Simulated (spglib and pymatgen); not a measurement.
Al3Pt2 structure problem

Space group P-3m1 (No. 164); a = b = 4.207 Å, c = 5.189 Å, α = β = 90.00°, γ = 120.00°

| atom | site | symmetry | x | y | z |
|---|---|---|---|---|---|
| Al | 1a | -3m. | 0.0000 | 0.0000 | 0.0000 |
| Al | 2d | 3m. | 0.6667 | 0.3333 | 0.3532 |
| Pt | 2d | 3m. | 0.3333 | 0.6667 | 0.1661 |

**Question.** List the strongest reflections for Cu Kα radiation (λ = 1.54184 Å).

**Answer.** Simulated powder pattern, Cu Kα, λ = 1.54184 Å (kinematic, ideal powder, no thermal factors, no anomalous dispersion; the 30 strongest lines at most, above 1 %, up to 2θ = 90°):

```
2θ (°)  d (Å)  I/Imax (%)                    hkl
------  -----  ----------  ---------------------
17.09   5.189          34                 (0001)
24.43   3.643          47             (1 0 -1 0)
29.97   2.982         100  (1 0 -1 1)+(0 1 -1 1)
34.57   2.594         5.6                 (0002)
42.79   2.113          75  (0 1 -1 2)+(1 0 -1 2)
43.00   2.104          62             (1 1 -2 0)
46.59   1.949          16             (1 1 -2 1)
50.07   1.822         7.0             (2 0 -2 0)
52.94   1.730         5.1                 (0003)
53.29   1.719          21  (0 2 -2 1)+(2 0 -2 1)
56.30   1.634         8.5             (1 1 -2 2)
59.13   1.563         8.7  (1 0 -1 3)+(0 1 -1 3)
62.27   1.491          25  (2 0 -2 2)+(0 2 -2 2)
68.09   1.377         5.7             (2 1 -3 0)
70.48   1.336          14             (1 1 -2 3)
70.79   1.331          18  (2 1 -3 1)+(1 2 -3 1)
75.85   1.254         4.3  (0 2 -2 3)+(2 0 -2 3)
78.22   1.222          12  (1 0 -1 4)+(0 1 -1 4)
78.66   1.216          26  (1 2 -3 2)+(2 1 -3 2)
78.81   1.214          11             (3 0 -3 0)
81.37   1.183         3.4  (3 0 -3 1)+(0 3 -3 1)
88.56   1.104         3.7             (1 1 -2 4)
88.99   1.100         2.6  (3 0 -3 2)+(0 3 -3 2)
```

The structure is the DFT-relaxed one (GGA, GGA+U or r2SCAN) of Materials Project entry mp-10905. Worked out with spglib and pymatgen to 0.01 Å.
